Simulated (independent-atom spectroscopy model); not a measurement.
**FeMo₃As₄: electron backscattering and penetration**

Material: FeMo₃As₄, density 8.293 g/cm³ (from a DFT-relaxed cell). Monte Carlo simulation with 6000 electron tracks, free-atom Dirac elastic cross sections and the Joy-Luo stopping power; no straggling, secondaries or channelling.

Beam tilt 0° from the normal.

| beam (keV) | backscatter coefficient | mean exit energy / beam energy | depth holding 99 % of tracks (nm) | median deposition depth (nm) | radius holding 90 % of exits (nm) |
| --- | --- | --- | --- | --- | --- |
| 2 | 0.35 | 0.71 | 33 | 9.8 | 15 |
| 5 | 0.35 | 0.70 | 120 | 37 | 64 |
| 15 | 0.34 | 0.71 | 690 | 210 | 390 |

Run: 0.84 s of CPU time on 1 thread of Intel(R) Xeon(R) Processor @ 2.60GHz (shared host), peak memory 0.87 GiB.
